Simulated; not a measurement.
The relaxed structure here is a generated cell of Ni: the first start was made by placing the elements on the sites of a structure type, and the end was not matched to a known phase here, so it may be hypothetical. Known forms of Ni include space group No. 225.

One stationary structure of Ni. Space group Pm-3m (No. 221), simple cubic type. Method: r2SCAN (plane waves to 500 eV, PAW, scalar-relativistic).

```cif
data_Ni
_chemical_formula_sum 'Ni1'
_space_group_name_H-M_alt 'P 1'
_space_group_IT_number 1
_cell_length_a 2.30498
_cell_length_b 2.30498
_cell_length_c 2.30498
_cell_angle_alpha 90.000
_cell_angle_beta 90.000
_cell_angle_gamma 90.000
loop_
_space_group_symop_operation_xyz
  'x, y, z'
loop_
_atom_site_label
_atom_site_type_symbol
_atom_site_fract_x
_atom_site_fract_y
_atom_site_fract_z
_atom_site_occupancy
Ni1 Ni 0.00000 0.00000 0.00000 1
```

For Ni, the volume per atom is 12.25 Å³. The band gap comes out as no gap (metallic), the density of states at the Fermi level comes out as about 1.8 states/eV/atom (0.05 eV Fermi–Dirac broadening, 20×20×20 k-mesh) and the magnetic moment is net 0.84 μB/atom, ferromagnetic. The shortest distances is Ni–Ni 2.30 Å and the k-mesh is 20×20×20.

Spin state reached: ferromagnetic (net 0.84 μB/atom), from parallel starting moments; other spin orders were not run from this start. r2SCAN tends to overstate moments in metals.

The run could not lower the symmetry of its start; a shaken copy of this end point relaxes with r2SCAN to Fm-3m (No. 225), 0.79 eV/atom lower.
